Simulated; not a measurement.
**ZrO2, first-principles data**

ZrO₂:
```xyz
6
Lattice="3.5575 0.0000 0.0000 0.0000 3.5575 0.0000 0.0000 0.0000 5.1132" Properties=species:S:1:pos:R:3 pbc="T T T"
Zr     0.0000     0.0000     0.0000
Zr     1.7788     1.7788     2.5566
O      0.0000     1.7788     1.5004
O      0.0000     1.7788     4.0570
O      1.7788     0.0000     1.0562
O      1.7788     0.0000     3.6128
```

Space group P4_2/nmc (No. 137); conventional cell a = 3.5575 Å, b = 3.5575 Å, c = 5.1132 Å, α = 90.00°, β = 90.00°, γ = 90.00°.

Method: LDA (plane waves, PAW). Geometry: relaxed at this level of theory. Other levels are named where they apply.

### Cell and energy

- Volume per atom: 10.79 Å³
- Density: 6.32 g/cm³
- Formation energy from the elements (no fitted shifts): -3.61 eV/atom

### Electronic structure

* **Band gap**: 3.99 eV (indirect)
* **Valence-band maximum**: at A
* **Conduction-band minimum**: at Γ
* **Smallest direct gap on the standard path**: 4.11 eV
* **Electron effective mass**: 0.55, 0.55, 2.1 mₑ (principal values)

### Mechanics

* **Bulk modulus (Birch–Murnaghan fit)**: 203 GPa
* **Pressure derivative B′**: 5.6

This is a known high-temperature phase of the composition, computed here at zero pressure and temperature. The cell was relaxed with LDA under the symmetry of its start; its stability against distortions is not shown here. The run is not spin-polarised. The references are the lowest solids computed at this level, not always the standard phases (solids in place of the gases). Spin–orbit coupling is left out wherever it is not named.

Potentials: the earlier of the program's two PAW sets. The files were generated under PBE; for other functionals the program regenerates the frozen cores, and for LDA and PBEsol the local potential too.
